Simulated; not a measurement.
Mn2Ge:
```xyz
6
Lattice="4.1081 0.0000 0.0000 -2.0540 3.5577 0.0000 0.0000 0.0000 4.9732" Properties=species:S:1:pos:R:3 pbc="T T T"
Mn     0.0000     0.0000     2.4866
Mn     0.0000     0.0000     0.0000
Mn     2.0540     1.1859     1.2433
Mn     0.0000     2.3718     3.7299
Ge     2.0540     1.1859     3.7299
Ge     0.0000     2.3718     1.2433
```
The run is spin-polarised; directions of the spins, atom by atom: ↑ ↑ ↑ ↑ 0 0.

Relaxed with PBEsol. Special points in fractions of this cell's reciprocal vectors: Γ (0.000, 0.000, 0.000); M (0.500, 0.000, 0.000); K (0.333, 0.333, 0.000); A (0.000, 0.000, 0.500); L (0.500, 0.000, 0.500); H (0.333, 0.333, 0.500).

### Question
List the band energies nearest the Fermi level at these points for DFT-PBEsol with PAW potentials.

### Answer
In eV from the Fermi level; about four levels below and three above (degenerate sets whole), none deeper than 8.9 eV; points with the same levels are listed once.

| k | below | above |
|---|---|---|
| Γ ↑ | -0.72 -0.72 -0.66 -0.66 -0.21 | 0.41 0.41 1.55 |
| M ↑ | -0.60 -0.60 -0.39 -0.38 | 0.35 0.61 1.58 |
| K ↑ | -0.86 -0.86 -0.37 -0.37 | 0.63 1.31 1.31 |
| A ↑ | -0.40 -0.40 -0.40 -0.40 | 1.73 1.73 3.93 3.93 3.93 3.93 |
| L ↑ | -0.96 -0.96 -0.68 -0.68 | 0.05 0.05 1.87 1.87 |
| H ↑ | -0.33 -0.33 -0.26 -0.26 | 0.81 0.81 5.99 5.99 |
| Γ ↓ | -2.00 -2.00 -1.82 -1.82 | 0.42 0.42 0.57 |
| M ↓ | -0.40 -0.30 -0.12 -0.11 | 0.53 0.86 1.19 |
| K ↓ | -1.16 -1.16 -0.40 -0.16 -0.16 | 0.05 0.55 0.55 |
| A ↓ | -1.54 -1.54 -1.54 -1.54 | 0.01 0.01 1.24 1.24 1.24 1.24 |
| L ↓ | -1.19 -1.19 -0.47 -0.47 | 0.20 0.20 0.78 0.78 |
| H ↓ | -0.56 -0.56 -0.02 -0.02 | 0.98 0.98 1.26 1.26 |

Space group P6_3/mmc. The first step of the workflow began from a Materials Project structure, measured or hypothetical; the Crystallography Open Database copy checked does not list it. Whether it is the stable phase at ambient conditions was not checked. Symmetry was held in the PBEsol relaxation; whether a distortion lowers the energy is not shown. The final state is ferromagnetic, chosen from 5 collinear starts compared on coarse meshes (ties went to the first, and starts can fall back to one state), not a proven ground state. Scalar-relativistic: spin–orbit coupling is off unless named, which matters more the heavier the elements.

Potentials: the later of the program's two PAW sets.
